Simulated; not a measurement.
**Data sheet: RbErO$_{2}$ (DFT)**

RbErO2:
```
CELL_PARAMETERS angstrom
      1.72825     0.99781     6.49037
     -1.72825     0.99781     6.49037
      0.00000    -1.99561     6.49037
ATOMIC_POSITIONS crystal
  O  0.22492 0.22492 0.22492
  O  0.77508 0.77508 0.77508
  Er 0.50000 0.50000 0.50000
  Rb 0.00000 0.00000 0.00000
```
Starting moments (μB, in the order of the atoms O O Er Rb): 0.0 0.0 2.9 0.0.

Space group R-3m (No. 166); conventional cell a = 3.456 Å, b = 3.456 Å, c = 19.471 Å, α = 90.00°, β = 90.00°, γ = 120.00°.

Method: plane-wave PAW r²SCAN. The cell and atoms are relaxed at this level. Other levels are named where they apply.

**Cell and energy**

Volume per atom: 16.79 Å³
Density: 7.04 g/cm³

**Electronic structure**

Band gap: 2.81 eV (indirect)
Valence-band maximum: at Γ
Conduction-band minimum: at L (3 equivalent valleys)
Smallest direct gap on the standard path: 2.86 eV
Weight of the conduction-edge state by species (Voronoi cells): Er 98 %, O 2 %
Hole effective mass, band 1 of 2 at the edge: 2.1 along x, 8.1 along z (mₑ)
Hole effective mass, band 2 of 2 at the edge: 0.65 along x, 8.1 along z (mₑ)
Weight of the valence-edge state by species (Voronoi cells): Er 51 %, O 49 %

**Magnetism**

- Magnetic order = ferromagnetic
- Net moment = 0.75 μB per atom

The workflow started from an entry of the Crystallography Open Database (COD). Whether it is the stable phase at ambient conditions was not checked. The r²SCAN relaxation kept the symmetry of its start; its stability against distortions is not shown here. Magnetic state: ferromagnetic, the only order run, not a proven ground state. The cell computed holds one magnetic atom, so no antiferromagnetic order was within reach. The 4f shell is in the valence, and the state reached may lie above the lowest one. Other orbital occupations within this spin state were not tried. No Hubbard U is applied. Spin–orbit coupling is left out wherever it is not named.

Potentials: the later of the program's two PAW sets.
